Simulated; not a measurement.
Tl₃S: what changed settings do

All trials start from this input:

```yaml
crystal:
  lattice:
    - [-2.35097, 2.35097, 5.142801]
    - [2.35097, -2.35097, 5.142801]
    - [2.35097, 2.35097, -5.142801]
  atoms:
    - { symbol: Tl, position: [0.75, 0.25, 0.5] }
    - { symbol: Tl, position: [0.25, 0.75, 0.5] }
    - { symbol: Tl, position: [0.5, 0.5, 0.0] }
    - { symbol: S, position: [0.0, 0.0, 0.0] }
basis:
  ecutwfc: 420
kpoints:
  mp_grid: { grid: [4, 4, 4] }
hamiltonian:
  xc: pbe
scf:
  occupations: { method: gaussian, width: 0.1 }
output:
  forces: true
  stress: true
  eigenvalues: true
```

Command:

```bash
dft run input.yaml --threads 1 --pin off --max-ram 1331MiB --backend cpu --events-out ev --progress --plain --runs-dir out
```

The run converges in 6 SCF iterations on 13 irreducible k-points: pressure 0.08 GPa, no gap.

Settings here are deliberately varied, not converged. Each trial's input is given as a difference from the reference's; energies are extrapolated to zero smearing where there is one, and pressure is positive in compression. Charged cells sit in a uniform background, and their pressures hang on that convention.

Problem. Trial 1:

```diff
 crystal:
+  symmetry: { detect: false }
 basis:
-  ecutwfc: 420
+  ecutwfc: -300
+  ecutrho_ratio: 1
+  precision: f64
 kpoints:
-  mp_grid: { grid: [4, 4, 4] }
+  mp_grid: { grid: [1, 1, 1] }
 hamiltonian:
+  pseudopotentials: { kind: nc }
 scf:
-  occupations: { method: gaussian, width: 0.1 }
+  occupations: { method: tetrahedron }
+  n_extra_bands: 20
+  max_iter: 80
+  convergence: { dr2_threshold: "1e-11 eV" }
+magnetization:
+  spin_polarized: true
+  initial_magnetization: 4.0
```

What happens?

Solution. The program refuses the input:

```text
Error: invalid value for `basis.ecutwfc`: must be finite and > 0; got -300 eV
```

Problem. Trial 2:

```diff
 kpoints:
-  mp_grid: { grid: [4, 4, 4] }
+  mp_grid: { grid: [2, 2, 2], shift: [0, 0, 0.5] }
 hamiltonian:
-  xc: pbe
+  xc: pbesol
 output:
+  dos: {}
```

What does the program give?

Solution. The run converges in 6 SCF iterations on 3 irreducible k-points: pressure -3.30 GPa, no gap. It warns that the mesh lowers the symmetry.

Problem. Trial 3:

```diff
 kpoints:
-  mp_grid: { grid: [4, 4, 4] }
+  mp_grid: { grid: [2, 2, 2], shift: [0, 0, 0.5] }
 scf:
-  occupations: { method: gaussian, width: 0.1 }
+  occupations: { method: methfessel_paxton, width: 0.021 }
+  convergence: { dr2_threshold: "1e-5 eV" }
```

What happens?

Solution. The run converges in 5 SCF iterations on 3 irreducible k-points: energy 48.9 meV per atom below the reference, pressure -0.40 GPa, no gap. It warns that the SCF threshold is loose for the forces; that the SCF threshold is loose for the stress; that the mesh lowers the symmetry.

Problem. Trial 4:

```diff
 basis:
-  ecutwfc: 420
+  ecutwfc: 480
```

How does this run end?

Solution. The run converges in 6 SCF iterations on 13 irreducible k-points: energy 0.92 meV per atom below the reference, pressure 0.08 GPa, no gap.

Problem. Trial 5:

```diff
 kpoints:
-  mp_grid: { grid: [4, 4, 4] }
+  mp_grid: { grid: [2, 2, 2], shift: [0.25, 0.25, 0.25] }
 hamiltonian:
-  xc: pbe
+  xc: pw92
```

What happens?

Solution. The run converges in 7 SCF iterations on 2 irreducible k-points: pressure -4.87 GPa, no gap.

Problem. Trial 6 (strained):

```diff
 crystal:
   lattice:
-    - [-2.35097, 2.35097, 5.142801]
-    - [2.35097, -2.35097, 5.142801]
-    - [2.35097, 2.35097, -5.142801]
+    - [-2.371285997, 2.3095875897, 5.1666278604]
+    - [2.3618631394, -2.326915837, 5.1702417149]
+    - [2.3824330677, 2.3380629077, -5.1745492616]
-basis:
-  ecutwfc: 420
+basis: {}
 kpoints:
-  mp_grid: { grid: [4, 4, 4] }
+  mp_grid: { grid: [1, 3, 1] }
 scf:
-  occupations: { method: gaussian, width: 0.1 }
+  occupations: { method: gaussian, width: "0.01 Ry" }
```

What does the program give?

Solution. The run converges in 9 SCF iterations on 2 irreducible k-points: energy 624 meV per atom above the reference, pressure 4.65 GPa, largest force 0.157 eV/Å, no gap.

Problem. Trial 7 (origin moved):

```diff
 crystal:
   atoms:
-    - { symbol: Tl, position: [0.75, 0.25, 0.5] }
-    - { symbol: Tl, position: [0.25, 0.75, 0.5] }
-    - { symbol: Tl, position: [0.5, 0.5, 0.0] }
-    - { symbol: S, position: [0.0, 0.0, 0.0] }
+    - { symbol: Tl, position: [1.177, 0.894, 1.316] }
+    - { symbol: Tl, position: [0.677, 1.394, 1.316] }
+    - { symbol: Tl, position: [0.927, 1.144, 0.816] }
+    - { symbol: S, position: [0.427, 0.644, 0.816] }
+total_charge: -2
 kpoints:
-  mp_grid: { grid: [4, 4, 4] }
+  mp_grid: { grid: [1, 1, 5], shift: [0.5, 0.5, 0] }
```

How does this run end?

Solution. The run converges in 8 SCF iterations on 3 irreducible k-points: pressure -0.78 GPa (with the neutralising background of the charged cell), no gap. It warns that the mesh lowers the symmetry.

Problem. Trial 8 (volume scaled):

```diff
 crystal:
   lattice:
-    - [-2.35097, 2.35097, 5.142801]
-    - [2.35097, -2.35097, 5.142801]
-    - [2.35097, 2.35097, -5.142801]
+    - [-2.5789231321, 2.5789231321, 5.6414537245]
+    - [2.5789231321, -2.5789231321, 5.6414537245]
+    - [2.5789231321, 2.5789231321, -5.6414537245]
 basis:
+  ecutrho_ratio: 6
 kpoints:
-  mp_grid: { grid: [4, 4, 4] }
+  mp_grid: { kspacing: 1.1 }
+magnetization:
+  spin_polarized: true
```

What happens?

Solution. The run converges in 13 SCF iterations on 4 irreducible k-points: energy 254 meV per atom above the reference, pressure -3.26 GPa, no gap, cell moment 0.49 μB. It warns that no starting moments were given.

Cost: 8 of the runs behind this (inputs of 4 atoms) took 3.3 to 18 s of wall time each (median 5.5 s), on one thread of Arm Neoverse N1 (where recorded). For example: PBE single point (6 runs), 4.3 to 18 s each; PBEsol single point, 6.3 s. The times give a sense of scale, and aren't a controlled comparison. Some hosts were shared, so the times are rough. The program was a development build.
